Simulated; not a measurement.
CuCl:
```
CELL_PARAMETERS angstrom
      0.00000     2.72428     2.72428
      2.72428     0.00000     2.72428
      2.72428     2.72428     0.00000
ATOMIC_POSITIONS crystal
  Cu 0.25000 0.25000 0.25000
  Cl 0.50000 0.50000 0.50000
```

Relaxed with HSE06. Special points in fractions of this cell's reciprocal vectors: Γ (0.000, 0.000, 0.000); X (0.500, 0.000, 0.500); U (0.625, 0.250, 0.625); K (0.375, 0.375, 0.750); L (0.500, 0.500, 0.500); W (0.500, 0.250, 0.750).

List the band energies nearest the valence-band maximum at these points for HSE06 in a plane-wave PAW code.

In eV from the valence-band maximum; about four levels below and three above (degenerate sets whole), none deeper than 8.9 eV; … stands for higher levels left out; points with the same levels are listed once.

```
k                          below            above
-  -----------------------------  ---------------
Γ     -1.76 -1.76 0.00 0.00 0.00           2.33 …
X        -1.59 -1.53 -1.32 -1.32  5.07 6.40 10.64
U        -1.70 -1.56 -1.25 -1.06   5.96 7.09 9.84
L  -1.69 -1.69 -1.64 -0.63 -0.63      4.80 8.63 …
W        -1.85 -1.57 -1.41 -0.97   6.74 7.33 9.34
```

Space group F-43m (zinc blende). The cell was relaxed with HSE06 under the symmetry of its start. The run is not spin-polarised. The hybrid was solved on a coarse mesh, the path and, where they were found, the r²SCAN edge points; its band edges are the extreme levels among these.

Potentials: the earlier of the program's two PAW sets.
